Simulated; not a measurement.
SiGe:
```
SiGe
1.0
    3.55641     0.00000     0.00000
   -1.77821     3.07994     0.00000
    0.00000     0.00000     3.22978
Ge Si
1 1
Direct
  0.00000   0.00000   0.00000
  0.66667   0.33333   0.50000
```

Relaxed with PBEsol. Special points in fractions of this cell's reciprocal vectors: Γ (0.000, 0.000, 0.000); M (0.500, 0.000, 0.000); K (0.333, 0.333, 0.000); A (0.000, 0.000, 0.500); L (0.500, 0.000, 0.500); H (0.333, 0.333, 0.500).

Problem. List the band energies nearest the Fermi level at these points for DFT-PBEsol with PAW potentials.

Solution. In eV from the Fermi level; about four levels below and three above (degenerate sets whole), none deeper than 8.9 eV; points with the same levels are listed once.

```json
[
 {"k": "Γ", "below": "-0.47", "above": "0.01 0.01 0.50"},
 {"k": "M", "below": "-8.50 -2.27", "above": "0.38 2.12 4.36"},
 {"k": "K", "below": "-8.72 -5.46", "above": "3.33 3.41 5.43"},
 {"k": "A", "below": "–", "above": "3.09 3.09 3.19 3.19"},
 {"k": "L", "below": "-7.47 -6.58 -4.97 -4.67", "above": "1.08 1.35 3.76"},
 {"k": "H", "below": "-4.99 -4.90 -2.02 -1.76", "above": "8.91 9.75 10.52"}
]
```

Space group P-6m2. A made-up cell: these elements were put on the sites of a structure type; neither database checked (COD, Materials Project) lists it. Whether it is the stable phase at ambient conditions was not checked. The PBEsol relaxation kept the symmetry of its start; of distortions, only those at the zone centre were tested. Spin–orbit coupling is left out wherever it is not named.

Potentials: the earlier of the program's two PAW sets. The files were generated under PBE; for other functionals the program regenerates the frozen cores, and for LDA and PBEsol the local potential too.
